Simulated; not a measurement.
Q: ZnSnO3 in space group R3c (No. 161; Zn on 6a, Sn on 6a, O on 18b) is relaxed with PBEsol in a plane-wave PAW code. What lattice parameters of the conventional cell result?

A: a = 5.278 Å, c = 14.011 Å.

Q: Give the free coordinates with the occupied sites.

A: In one choice of origin and axes:

```csv
atom,site,symmetry,x,y,z
Zn,6a,3.,0.0000,0.0000,0.2155
Sn,6a,3.,0.0000,0.0000,0.4978
O,18b,1,0.0091,0.3073,0.0961
```

Q: Is it a metal or does it have a gap at this level?

A: A gap of 1.25 eV, direct.

The cell was relaxed with PBEsol under the symmetry of its start. Spin–orbit coupling is left out wherever it is not named.

Potentials: the later of the program's two PAW sets.
